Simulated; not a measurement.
A run on Al2BiSb as one 4-atom ordering (P-4m2) on the zincblende lattice left the output below. The geometry is the r2SCAN minimum.

Structure:
```cif
data_structure
_symmetry_space_group_name_H-M 'P 1'
_symmetry_Int_Tables_number 1
_cell_length_a 4.4351
_cell_length_b 4.4351
_cell_length_c 6.2614
_cell_angle_alpha 90.000
_cell_angle_beta 90.000
_cell_angle_gamma 90.000
_cell_volume 123.16
loop_
_atom_site_label
_atom_site_type_symbol
_atom_site_fract_x
_atom_site_fract_y
_atom_site_fract_z
_atom_site_occupancy
Sb1 Sb 0.00000 0.00000 0.00000 1
Al1 Al 0.00000 0.50000 0.75659 1
Bi1 Bi 0.50000 0.50000 0.50000 1
Al2 Al 0.50000 0.00000 0.24341 1
```

Main lines of the log:
```
Crystal: 4 atoms, lattice volume = 123.159 Å³
Basis set: ecut = 420 eV, 2429 PW (Γ)
Bands: 22, of which v1, the nominal top of the filled ones, is band 18 counted from 1 (17 counted from 0)
Symmetry: 8 space group operations
Space group: P-4m2 (ITA 115)
k-points: 12 of 32
Exchange kernel: α = 0.2500, screened, ω = 0.2079 Å⁻¹, Wigner–Seitz truncation, v(0) = 1024.4986 eV·Å³, q-mesh 4×4×2
preconditioner: auto → none  [insulator: Δε(μ)=1.147 eV  ℏωp=13.4 eV]
hybrid outer 1: dexx = +9.663e-3 eV, tail = 3.47e-5 eV
hybrid outer 2: dexx = +3.422e-7 eV, tail = 1.48e-7 eV, Δε = 2.81e-3 eV
Free energy (F): -19965.247642 eV
Fermi energy:    5.923348 eV
--- Per-component energies (eV) ---
  E_band       = -410.320644
  E_kinetic    = 553.669627
  E_local      = -3801.280761
  E_nonlocal   = 942.490386
  E_hartree    = 1523.083410
  E_xc         = -295.276495
  E_vxc        = -237.594074
  E_exx        = -82.713065
  E_paw        = -16175.122106
  E_vpaw       = -748.347879
  E_ewald      = -2630.185257
  E_core_change = 0.087066
--- G₀W₀: contour deformation, 7 samples at zero and on the imaginary axis and 1 off it, 32 q-points, 463 empty bands' worth ---
    ik  band        ε_KS         Σx   Σc(E_QP)       V_xc       Z   E_QP_lin       E_QP  E_QP is
     0    17      5.9233   -14.5952     0.8350   -13.4741  0.7706     5.6352     5.6372  root
     0    18      5.9233   -14.5952     0.8350   -13.4741  0.7706     5.6352     5.6372  root
     0    19      7.1115    -9.8488    -3.6505   -13.4350  0.7754     7.0473     7.0472  root
     0    20      7.5837    -5.3724    -3.6504    -8.7963  0.7779     7.3583     7.3572  root
     1    17      4.6479   -14.0090     1.1986   -12.5464  0.7582     4.3821     4.3840  root
     1    18      4.6479   -14.0090     1.1986   -12.5464  0.7582     4.3821     4.3840  root
     1    19      7.9575    -6.0720    -3.6286    -9.5189  0.7723     7.7764     7.7757  root
     1    20      8.2369    -5.9003    -3.6673    -9.3588  0.7723     8.0291     8.0282  root
     2    17      4.7482   -13.7312     1.0254   -12.4434  0.7608     4.4841     4.4858  root
     2    18      5.7022   -14.5918     0.9068   -13.4041  0.7684     5.4195     5.4214  root
     2    19      8.0407    -5.7364    -3.6829    -9.2077  0.7749     7.8300     7.8290  root
     2    20      8.6271    -8.6059    -3.8606   -12.3551  0.7652     8.5160     8.5157  root
     5    17      4.9696   -14.3297     1.0532   -13.0079  0.7627     4.6992     4.7010  root
     5    18      5.1775   -14.3986     1.0530   -13.0734  0.7643     4.9034     4.9053  root
     5    19      7.1900    -7.9810    -3.4734   -11.3256  0.7754     7.0616     7.0613  root
     5    20      7.5828    -7.7149    -3.6358   -11.2303  0.7738     7.4627     7.4624  root
     7    17      4.8164   -14.2075     1.0819   -12.8620  0.7611     4.5509     4.5527  root
     7    18      4.9226   -14.2084     1.0550   -12.8899  0.7614     4.6574     4.6591  root
     7    19      8.6975    -6.9749    -3.8517   -10.6627  0.7673     8.5342     8.5335  root
     7    20      8.9638    -6.5654    -3.8922   -10.2764  0.7676     8.7834     8.7826  root
    10    17      3.5649   -14.0105     1.5510   -12.2298  0.7443     3.3336     3.3353  root
    10    18      3.6956   -14.0027     1.4802   -12.2807  0.7485     3.4520     3.4538  root
    10    19      7.2989    -5.3741    -3.5164    -8.6599  0.7792     7.0695     7.0683  root
    10    20      7.8196    -5.1730    -3.6243    -8.5483  0.7794     7.5719     7.5706  root
```

The points are ik 0 = (0, 0, 0) (Γ), ik 1 = (0, 0, -1/2), ik 2 = (0, 1/4, 0), ik 5 = (0, -1/2, -1/2), ik 7 = (1/4, 1/4, -1/2), ik 10 = (-1/2, -1/2, 0); band 18 is the last filled one.

Problem. Which of these blocks stood in the input: relax, gw, phonons, dielectric, magnetization (spin_orbit)?

Solution. gw. The quasiparticle table needs the gw block.

Problem. Which k mesh was typed?

Solution. 4×4×2, Γ-centred.

Problem. How were the bands filled?

Solution. Fixed occupations.

Problem. Which functional?

Solution. HSE06. The exchange loop and the term E_exx show exact exchange. The lines shown narrow the functional down without fixing it; this is the one that was run.

Command: `dft run input.yaml --threads 2 --pin off --max-ram 3686MiB --backend cpu --events-out ev --progress --plain --runs-dir out`.

Problem. It ran on 2 threads of Arm Neoverse V1, with other jobs on the host, load about 0.6 per core. About how long did it take, and how much host memory at the peak?

Solution. About 12 min, with a peak of 1.7 GiB.

The calculation is spin-unpolarised, and the structure need not be a phase that has been made.
